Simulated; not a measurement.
ZnS (wurtzite, P6_3mc) at seven volumes, plane-wave PAW LDA, shape and atoms relaxed at each. One row is withheld.

```json
[
 {"V (Å³/atom)": "16.912", "P (GPa)": "9.98", "gap on the k-mesh (eV)": "2.61"},
 {"V (Å³/atom)": "17.470", "P (GPa)": "?", "gap on the k-mesh (eV)": "?"},
 {"V (Å³/atom)": "18.027", "P (GPa)": "2.80", "gap on the k-mesh (eV)": "2.33"},
 {"V (Å³/atom)": "18.585", "P (GPa)": "0.00", "gap on the k-mesh (eV)": "2.19"},
 {"V (Å³/atom)": "19.143", "P (GPa)": "-2.39", "gap on the k-mesh (eV)": "2.05"},
 {"V (Å³/atom)": "19.700", "P (GPa)": "-4.41", "gap on the k-mesh (eV)": "1.92"},
 {"V (Å³/atom)": "20.258", "P (GPa)": "-6.12", "gap on the k-mesh (eV)": "1.80"}
]
```

Fit the shown pressures and predict the withheld one.

Third-order Birch–Murnaghan: P = (3/2)B₀(x^(7/2) − x^(5/2))[1 + (3/4)(B′ − 4)(x − 1)] with x = (V₀/V)^(2/3). Least squares on the six rows gives V₀ = 18.584 Å³/atom, B₀ = 85.90 GPa, B′ = 4.42. At V = 17.470, x = 1.0421 and P = 6.09 GPa. The run itself gave 6.09 GPa.

Do the same for the gap.

A parabola in y = ln(V/V₀) gives E_g = 2.19 + (-4.5)y + (0)y² eV; at y = -0.0618 that is 2.47 eV. The run gave 2.47 eV.

The cell was relaxed with LDA under the symmetry of its start.

Potentials: the earlier of the program's two PAW sets. The files were generated under PBE; for other functionals the program regenerates the frozen cores, and for LDA and PBEsol the local potential too.
